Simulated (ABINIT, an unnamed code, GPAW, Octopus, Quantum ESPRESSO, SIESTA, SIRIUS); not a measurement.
# One calculation of TiSeS, 8 ways

```
CELL_PARAMETERS angstrom
3.48827 0.00000 0.00000
-1.74413 3.02093 0.00000
0.00000 0.00000 6.18189
ATOMIC_POSITIONS crystal
Se 0.66667 0.33333 0.24321
Ti 0.33333 0.66667 0.98598
S 0.00000 0.00000 0.77081
```

The cell comes from a database or a generator and needn't be the stable form of this composition.

Alike in all runs: task single point; functional PBEsol; k mesh 9 × 9 × 5; occupations fermi-dirac, width 0.05 eV; no spin polarisation; no spin-orbit coupling. Pressure is positive in compression and, in plane waves, holds the error of the finite cutoff, which the unnamed code's Pulay term estimates and takes out.

```json
{"program and potentials": "unnamed code, unnamed-code PAW", "plane-wave cutoff (eV)": "420", "notes": "potentials made for PBE, which the unnamed code adapts in part; 11.33 valence electrons an atom on average", "pressure (GPa)": "-2.76", "largest force (eV/Å)": "0.153"}
{"program and potentials": "ABINIT, PseudoDojo NC SR PBEsol v0.4.1 standard", "plane-wave cutoff (eV)": "1170", "notes": "11.33 valence electrons an atom on average", "pressure (GPa)": "-2.77", "largest force (eV/Å)": "0.151"}
{"program and potentials": "Octopus, pseudodojo_pbesol (PseudoDojo 0.4, PBEsol)", "plane-wave cutoff (eV)": "-", "notes": "11.33 valence electrons an atom on average", "pressure (GPa)": "-", "largest force (eV/Å)": "0.163"}
{"program and potentials": "SIRIUS, all-electron FP-LAPW, apw+lo standard", "plane-wave cutoff (eV)": "-", "notes": "-", "pressure (GPa)": "-", "largest force (eV/Å)": "0.156"}
{"program and potentials": "unnamed code, all-electron LAPW, scalar-relativistic", "plane-wave cutoff (eV)": "-", "notes": "-", "pressure (GPa)": "-2.76", "largest force (eV/Å)": "0.153"}
{"program and potentials": "GPAW, PAW data sets generated for this functional", "plane-wave cutoff (eV)": "600", "notes": "8 valence electrons an atom on average", "pressure (GPa)": "-2.72", "largest force (eV/Å)": "0.141"}
{"program and potentials": "Quantum ESPRESSO, GBRV 1.5 PBEsol", "plane-wave cutoff (eV)": "612", "notes": "8 valence electrons an atom on average", "pressure (GPa)": "-2.79", "largest force (eV/Å)": "0.160"}
{"program and potentials": "SIESTA, files PseudoDojo sr-pbesol-0.4.1-standard, DZP (energy shift 0.003 Ry; two zetas on semicore shells)", "plane-wave cutoff (eV)": "-", "notes": "atomic basis; 11.33 valence electrons an atom on average", "pressure (GPa)": "-1.49", "largest force (eV/Å)": "0.451"}
```

Force on atom 2 (Ti), eV/Å:

```tsv
program and potentials	x	y	z
unnamed code, unnamed-code PAW	0.000	0.000	-0.153
ABINIT, PseudoDojo NC SR PBEsol v0.4.1 standard	0.000	0.000	-0.151
Octopus, pseudodojo_pbesol (PseudoDojo 0.4, PBEsol)	0.000	0.000	-0.163
SIRIUS, all-electron FP-LAPW, apw+lo standard	0.000	0.000	-0.156
unnamed code, all-electron LAPW, scalar-relativistic	0.000	0.000	-0.153
GPAW, PAW data sets generated for this functional	0.000	0.000	-0.141
Quantum ESPRESSO, GBRV 1.5 PBEsol	0.000	0.000	-0.160
SIESTA, files PseudoDojo sr-pbesol-0.4.1-standard, DZP (energy shift 0.003 Ry; two zetas on semicore shells)	0.000	0.000	-0.392
```

The pressure spans -2.79 (Quantum ESPRESSO, GBRV 1.5 PBEsol) to -1.49 GPa (SIESTA, files PseudoDojo sr-pbesol-0.4.1-standard, DZP (energy shift 0.003 Ry; two zetas on semicore shells)), with all-electron results at -2.76. Rows in atomic bases carry the error of their basis and grid, which can be large.

The functional is the same throughout but for its coding, so the spread measures potentials, basis and numerics; runs on potential files found faulty are left out.

Wall time of the runs with 3 atoms in the input: PBEsol single point in the unnamed code (2 runs), 4.4 to 6.6 s each on 1 to 2 threads. The times give a sense of scale. The hosts were shared, so the times are rough. The unnamed code was a development build. The version of Quantum ESPRESSO was 7.5.
